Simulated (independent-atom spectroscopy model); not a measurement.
**Cs₂InCuF₆: electron backscattering and penetration**

Material: Cs₂InCuF₆, density 5.183 g/cm³ (from a DFT-relaxed cell). Simulated by single-scattering Monte Carlo in a thick homogeneous target (6000 tracks per energy, so values carry statistical noise): Dirac partial-wave elastic cross sections of free atoms and continuous slowing down by the Joy-Luo formula, without straggling or secondary electrons. Tracks are followed down to 3 % of the beam energy or 100 eV, whichever is larger.

Beam tilt 60° from the normal.

| beam (keV) | backscatter coefficient | mean exit energy / beam energy | depth holding 99 % of tracks (nm) | median deposition depth (nm) | radius holding 90 % of exits (nm) |
| --- | --- | --- | --- | --- | --- |
| 3 | 0.49 | 0.74 | 83 | 19 | 52 |
| 15 | 0.53 | 0.79 | 1000 | 270 | 620 |
| 50 | 0.54 | 0.80 | 7600 | 2000 | 4300 |

Run: 1.5 s of CPU time on 1 thread of Intel(R) Xeon(R) Processor @ 2.60GHz (shared host), peak memory 0.87 GiB.
